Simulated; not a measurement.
GeO2 in space group P3_121 (No. 152; Ge on 3a, O on 6c) at seven volumes, LDA in a plane-wave PAW code, shape and atoms relaxed at each. One row is withheld.

```tsv
V (Å³/atom)	P (GPa)	gap on the k-mesh (eV)
11.756	4.38	3.52
12.144	2.68	3.52
12.532	?	?
12.919	-0.01	3.50
13.307	-1.11	3.47
13.694	-2.04	3.43
14.082	-2.86	3.39
```

**Question.** Fit the shown pressures and predict the withheld one.

**Answer.** P = (3/2)B₀(x^(7/2) − x^(5/2))[1 + (3/4)(B′ − 4)(x − 1)] with x = (V₀/V)^(2/3). Least squares on the six rows gives V₀ = 12.913 Å³/atom, B₀ = 38.9 GPa, B′ = 3.84. At V = 12.532, x = 1.0202 and P = 1.23 GPa. The run itself gave 1.25 GPa.

**Question.** Do the same for the gap.

**Answer.** A parabola in y = ln(V/V₀) gives E_g = 3.50 + (-0.8)y + (-6)y² eV; at y = -0.0299 that is 3.52 eV. The run gave 3.51 eV.

The cell was relaxed with LDA under the symmetry of its start; phonons on a q-mesh show no instability. Spin–orbit coupling is left out wherever it is not named.

Potentials: the later of the program's two PAW sets.
